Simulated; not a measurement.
An input and the part of its output that reports the observables at the nuclei.

The start is an entry of the Crystallography Open Database (COD).

```yaml
crystal:
  lattice:
    - [11.77, 0.0, 0.0]
    - [0.0, 3.962, 0.0]
    - [0.0, 0.0, 11.62]
  atoms:
    - { symbol: Sb, position: [0.0305, 0.25, 0.328] }
    - { symbol: Sb, position: [0.9695, 0.75, 0.672] }
    - { symbol: Sb, position: [0.4695, 0.75, 0.828] }
    - { symbol: Sb, position: [0.5305, 0.25, 0.172] }
    - { symbol: Sb, position: [0.1478, 0.75, 0.0397] }
    - { symbol: Sb, position: [0.8522, 0.25, 0.9603] }
    - { symbol: Sb, position: [0.3522, 0.25, 0.5397] }
    - { symbol: Sb, position: [0.6478, 0.75, 0.4603] }
    - { symbol: Se, position: [0.0534, 0.25, 0.8732] }
    - { symbol: Se, position: [0.9466, 0.75, 0.1268] }
    - { symbol: Se, position: [0.4466, 0.75, 0.3732] }
    - { symbol: Se, position: [0.5534, 0.25, 0.6268] }
    - { symbol: Se, position: [0.1302, 0.75, 0.4434] }
    - { symbol: Se, position: [0.8698, 0.25, 0.5566] }
    - { symbol: Se, position: [0.3698, 0.25, 0.9434] }
    - { symbol: Se, position: [0.6302, 0.75, 0.0566] }
    - { symbol: Se, position: [0.2132, 0.25, 0.1935] }
    - { symbol: Se, position: [0.7868, 0.75, 0.8065] }
    - { symbol: Se, position: [0.2868, 0.75, 0.6935] }
    - { symbol: Se, position: [0.7132, 0.25, 0.3065] }
kpoints:
  mp_grid: { grid: [3, 7, 3] }
scf:
  occupations: { method: fermi_dirac, width: 0.02 }
hamiltonian:
  xc: pbe
  pseudopotentials: { kind: paw }
output:
  forces: true
  stress: true
  populations: true
  efg: { quadrupole_moments_barn: { Sb: -0.543 }, contact_densities: true }
relax:
  f_tol: 0.02
  max_steps: 60
```

```sh
dft run input.yaml --threads 2 --pin off --max-ram 5120MiB --backend cpu --events-out ev --progress --plain --runs-dir out
```

The run relaxes the ions first, and the block belongs to the relaxed positions.

Of the output, the block on the nuclei alone is shown; the set-up, the SCF iterations, energies, forces and stress are cut. One atom of each set with nearly equal values is shown.

```
--- PAW observables at the nuclei: V_zz in 10²¹ V/m², potentials from the cell's mean, atoms counted from 1 ---
  atom   1  Sb V_zz =   -10.426152   η = 0.4961   by run symmetry: allowed   C_q = +136.8921 MHz
            electrostatic potential = -8407.084150 V   contact ρ = 1350177.212906 e/Å³
  atom   5  Sb V_zz =   -13.743666   η = 0.0170   by run symmetry: allowed   C_q = +180.4500 MHz
            electrostatic potential = -8407.142675 V   contact ρ = 1350177.536382 e/Å³
  atom   9  Se V_zz =   +15.266487   η = 0.9545   by run symmetry: allowed
            electrostatic potential = -4711.138746 V   contact ρ = 262891.766164 e/Å³
  atom  13  Se V_zz =   -26.370994   η = 0.1224   by run symmetry: allowed
            electrostatic potential = -4711.146633 V   contact ρ = 262891.465022 e/Å³
  atom  17  Se V_zz =    +7.573828   η = 0.5491   by run symmetry: allowed
            electrostatic potential = -4711.056649 V   contact ρ = 262892.999542 e/Å³
```

The relaxation (5 steps) took 9.8 min of wall time (19 min of CPU time) and 2.2 GiB at its peak, on 2 threads of Arm Neoverse N1 (aarch64; 36 cores open to the job, memory cap 5.0 GiB, no GPU), a shared host with a load of 1.0 a core.

Without spin–orbit coupling (the program notes it for Sb) the gradients can shift by some per cent, and by up to a factor of two, as the program warns. With these PAW files V_zz is typically within 2 to 3 % of all-electron values, but misses above 10 % occur on Sb.
